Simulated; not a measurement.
Relaxed-ion elastic tensor of TiPbO$_{3}$ (cubic perovskite, Pm-3m) in GPa (Voigt order), r²SCAN (plane waves, PAW); density 8.26 g/cm³, 12.19 Å³ per atom.

```csv
,1,2,3,4,5,6
1,320,129,129,0.0,0.0,0.0
2,129,320,129,0.0,0.0,0.0
3,129,129,320,0.0,0.0,0.0
4,0.0,0.0,0.0,109,0.0,0.0
5,0.0,0.0,0.0,0.0,109,0.0
6,0.0,0.0,0.0,0.0,0.0,109
```

Problem. Is the crystal mechanically stable?

Solution. Yes: the smallest eigenvalue of C is 109 GPa.

Problem. Work out the Voigt, Reuss and Hill averages.

Solution. K_V = 193, K_R = 193, K_H = 193; G_V = 103, G_R = 103, G_H = 103 GPa.

Problem. Give Young's modulus, Poisson's ratio, Pugh's ratio and the universal anisotropy index.

Solution. E = 9KG/(3K + G) = 263 GPa; ν = 0.27; K/G = 1.87 (ductile by the Pugh limit of 1.75); A_U = 5G_V/G_R + K_V/K_R − 6 = 0.02.

Problem. Estimate the sound speeds and the Debye temperature.

Solution. v_l = √((K + 4G/3)/ρ) = 6320 m/s, v_t = √(G/ρ) = 3530 m/s, mean 3930 m/s; Θ = (h/k)(3n/4πV)^(1/3) v_m = 509 K.

Problem. Give the Zener ratio and Young's modulus along [100], [110] and [111].

Solution. A = 2C44/(C11 − C12) = 1.14; 1/E = S11 − 2(S11 − S12 − S44/2)Γ with Γ = 0, 1/4, 1/3 gives 246, 267, 274 GPa.

Problem. Solve the Christoffel equation for the three sound speeds along [100], [110], [111].

Solution. Eigenvalues of C_ijkl n_j n_l equal ρv². In km/s, slowest first: [100] 3.63, 3.63, 6.23; [110] 3.40, 3.63, 6.35; [111] 3.48, 3.48, 6.39.

This is a known high-temperature phase of the composition, computed here at zero pressure and temperature. Symmetry was held in the r²SCAN relaxation. At this level the phase is dynamically unstable (imaginary phonons). No spin polarisation was allowed. Scalar-relativistic: spin–orbit coupling is off unless named, which matters more the heavier the elements.

Potentials: the later of the program's two PAW sets.
